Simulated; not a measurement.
## Computed properties of B6P

B₆P:
```
CELL_PARAMETERS angstrom
      2.98983     1.72618     3.94324
     -2.98983     1.72618     3.94324
      0.00000    -3.45236     3.94324
ATOMIC_POSITIONS crystal
  B  0.18390 0.71751 0.18390
  B  0.81610 0.28249 0.81610
  B  0.18390 0.18390 0.71751
  B  0.81610 0.81610 0.28249
  B  0.71751 0.18390 0.18390
  B  0.28249 0.81610 0.81610
  B  0.01277 0.32656 0.01277
  B  0.98723 0.67344 0.98723
  B  0.01277 0.01277 0.32656
  B  0.98723 0.98723 0.67344
  B  0.32656 0.01277 0.01277
  B  0.67344 0.98723 0.98723
  P  0.40515 0.40515 0.40515
  P  0.59485 0.59485 0.59485
```

Space group R-3m (No. 166); conventional cell a = b = 5.980 Å, c = 11.830 Å, α = β = 90.00°, γ = 120.00°.

Method: the unnamed program at the r²SCAN level (PAW). Geometry: relaxed at this level of theory. Other levels are named where they apply.

### Cell and energy

```
Item                                                          Result
-----------------------------------------------------  -------------
Volume per atom                                              8.72 Å³
Density                                                   2.61 g/cm³
Formation energy from the elements (no fitted shifts)  -0.33 eV/atom
```

### Electronic structure

```
Quantity                                                                 Result
----------------------------------------  -------------------------------------
Band gap                                                     2.67 eV (indirect)
Valence-band maximum                                                       at T
Conduction-band minimum                             at L (3 equivalent valleys)
Smallest direct gap on the standard path                                2.74 eV
Electron effective mass                   0.19, 0.52, 1.0 mₑ (principal values)
Hole effective mass                        0.32, 1.0, 1.0 mₑ (principal values)
HSE06 gap on the r²SCAN cell                                            3.22 eV
```

### Mechanics

```
Quantity                                                                                                   Result
--------------------------------------------  -------------------------------------------------------------------
Bulk modulus (Birch–Murnaghan fit)                                                                        206 GPa
Pressure derivative B′                                                                                        3.7
Elastic constants (relaxed ions, GPa)         C11 = 494, C12 = 86.4, C13 = 70.1, C14 = -8.0, C33 = 428, C44 = 209
Mechanical stability                                                       stable (all eigenvalues of C positive)
Hill bulk and shear moduli                                                                        207 and 203 GPa
Young's modulus                                                                                           460 GPa
Poisson's ratio                                                                                              0.13
Debye temperature from the elastic constants                                                               1400 K
```

### Dielectric response

```
Property                                                                        Value
--------------------------------------------------------  ---------------------------
Electronic dielectric constant ε∞ (DFPT)                    7.30 (xx = yy), 7.27 (zz)
Static dielectric constant ε0 (ions relaxed, cell fixed)    7.46 (xx = yy), 7.74 (zz)
Born charges (a third of the trace)                       B -0.22 to -0.08, P +0.91 e
```

### Phonons

```
Item                                                                      Result
--------------------------------------------------  ----------------------------
Highest zone-centre frequency (without LO–TO term)                     1061 cm⁻¹
Zone-centre stability                                     no imaginary mode at Γ
Dynamical stability on the path                     stable (no imaginary branch)
Zero-point energy                                                 127.9 meV/atom
Vibrational entropy at 300 K                              6.3 J/(K·mol of atoms)
```

### Charges

```
Item                       Result
-------------  ------------------
Bader charges  B +0.13, P -0.79 e
```

The first step of the workflow began from a Materials Project structure, measured or hypothetical; the Crystallography Open Database copy checked does not list it. Whether it is the stable phase at ambient conditions was not checked. Symmetry was held in the r²SCAN relaxation. The references are the lowest solids computed at this level, not always the standard phases.

Potentials: the later of the program's two PAW sets.
